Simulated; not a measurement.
Relaxed-ion elastic tensor of Si in space group Cmcm (No. 63; Si on 8f, Si on 8f, Si on 8f) in GPa (Voigt order), PBEsol in a plane-wave PAW code; density 2.16 g/cm³, 21.56 Å³ per atom.

```csv
,1,2,3,4,5,6
1,158,39.6,38.8,0.0,0.0,0.0
2,39.6,196,45.1,0.0,0.0,0.0
3,38.8,45.1,140,0.0,0.0,0.0
4,0.0,0.0,0.0,33.6,0.0,0.0
5,0.0,0.0,0.0,0.0,36.8,0.0
6,0.0,0.0,0.0,0.0,0.0,46.9
```

Problem. Is the crystal mechanically stable?

Solution. Yes: the smallest eigenvalue of C is 33.6 GPa.

Problem. Work out the Voigt, Reuss and Hill averages.

Solution. K_V = 82.3, K_R = 80.8, K_H = 81.5; G_V = 48.1, G_R = 44.8, G_H = 46.5 GPa.

Problem. Give Young's modulus, Poisson's ratio, Pugh's ratio and the universal anisotropy index.

Solution. E = 9KG/(3K + G) = 117 GPa; ν = 0.26; K/G = 1.75 (near the Pugh limit of 1.75, no verdict); A_U = 5G_V/G_R + K_V/K_R − 6 = 0.39.

Problem. Estimate the sound speeds and the Debye temperature.

Solution. v_l = √((K + 4G/3)/ρ) = 8150 m/s, v_t = √(G/ρ) = 4640 m/s, mean 5150 m/s; Θ = (h/k)(3n/4πV)^(1/3) v_m = 551 K.

Problem. Solve the Christoffel equation for the three sound speeds along x, y, z.

Solution. Eigenvalues of C_ijkl n_j n_l equal ρv². In km/s, slowest first: x 4.12, 4.66, 8.55; y 3.94, 4.66, 9.52; z 3.94, 4.12, 8.03.

Problem. How much does each axis shrink under pressure?

Solution. Linear compressibilities β_i = Σ_j S_ij (j = 1 to 3): x 4.3, y 3.1, z 5.0 per TPa.

The first step of the workflow began from a Materials Project structure, measured or hypothetical; the Crystallography Open Database copy checked does not list it. It is not the phase usual at ambient conditions (space group No. 227). The PBEsol relaxation kept the symmetry of its start; whether a distortion lowers the energy is not shown.

Potentials: the later of the program's two PAW sets.
